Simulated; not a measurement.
AlN:
```
CELL_PARAMETERS angstrom
      0.00000     2.17110     2.17110
      2.17110     0.00000     2.17110
      2.17110     2.17110     0.00000
ATOMIC_POSITIONS crystal
  Al 0.00000 0.00000 0.00000
  N  0.25000 0.25000 0.25000
```

Relaxed with LDA (plane waves, PAW). Indices refer to the conventional cell of F-43m, a = 4.342 Å, b = 4.342 Å, c = 4.342 Å, α = 90.00°, β = 90.00°, γ = 90.00°.

Problem. Simulate the powder diffraction pattern (Cu Kα, λ = 1.54184 Å; lines above 1 %) up to 2θ = 90°.

Solution. Simulated powder pattern, Cu Kα, λ = 1.54184 Å (kinematic, ideal powder, no thermal factors, no anomalous dispersion; the 30 strongest lines at most, above 1 %, up to 2θ = 90°):

```json
[
 {"2θ (°)": "35.82", "d (Å)": "2.507", "I/Imax (%)": "100", "hkl": "(111)"},
 {"2θ (°)": "41.60", "d (Å)": "2.171", "I/Imax (%)": "11", "hkl": "(200)"},
 {"2θ (°)": "60.29", "d (Å)": "1.535", "I/Imax (%)": "49", "hkl": "(220)"},
 {"2θ (°)": "72.15", "d (Å)": "1.309", "I/Imax (%)": "33", "hkl": "(311)"},
 {"2θ (°)": "75.91", "d (Å)": "1.253", "I/Imax (%)": "3.5", "hkl": "(222)"}
]
```

The LDA relaxation kept the symmetry of its start.

Potentials: the earlier of the program's two PAW sets. The files were generated under PBE; for other functionals the program regenerates the frozen cores, and for LDA and PBEsol the local potential too.
